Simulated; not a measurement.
# AlP: computed property card

AlP:
```cif
data_AlP
_chemical_formula_sum 'Al1 P1'
_space_group_name_H-M_alt 'P 1'
_space_group_IT_number 1
_cell_length_a 3.09061
_cell_length_b 3.09061
_cell_length_c 3.09061
_cell_angle_alpha 90.000
_cell_angle_beta 90.000
_cell_angle_gamma 90.000
loop_
_space_group_symop_operation_xyz
  'x, y, z'
loop_
_atom_site_label
_atom_site_type_symbol
_atom_site_fract_x
_atom_site_fract_y
_atom_site_fract_z
_atom_site_occupancy
Al1 Al 0.00000 0.00000 0.00000 1
P1 P 0.50000 0.50000 0.50000 1
```

Space group Pm-3m (No. 221), CsCl type; conventional cell a = b = c = 3.0906 Å, α = β = γ = 90.00°.

Method: DFT-PBEsol with PAW potentials. The cell and atoms are relaxed at this level. Other levels are named where they apply.

**Cell and energy**

```yaml
volume_per_atom: 14.76 Å³
density: 3.26 g/cm³
Formation energy from the elements (no fitted shifts): 0.047 eV/atom
```

**Electronic structure**

```yaml
electronic_character: metallic (no gap)
Density of states at the Fermi level: 0.49 states/eV per atom (mean over ±0.08 eV)
```

**Mechanics**

```yaml
Bulk modulus (Birch–Murnaghan fit): 99.4 GPa
Pressure derivative B′: 4.6
Elastic constants (relaxed ions, GPa): C11 = 82.7, C12 = 111, C44 = 20.9
mechanical_stability: unstable (C has a negative eigenvalue)
```

**Phonons**

```yaml
highest_zone_centre_frequency: 180 cm⁻¹
zone_centre_stability: no imaginary mode at Γ
```

The start of the workflow was typed in or built on a structure type; neither database checked (COD, Materials Project) lists it. It is not the phase usual at ambient conditions (space group No. 216). Symmetry was held in the PBEsol relaxation. The volume moved by 16 % from the start of the relaxation. As this level gives no gap, shear constants depend on the k-mesh and smearing (Fermi–Dirac, 0.1 eV here). As this level gives no gap, phonon frequencies hold no LO–TO term and depend on the k-mesh and smearing (Fermi–Dirac, 0.1 eV here). The references are the lowest solids computed at this level, not always the standard phases.

Potentials: the earlier of the program's two PAW sets. The files were generated under PBE; for other functionals the program regenerates the frozen cores, and for LDA and PBEsol the local potential too.
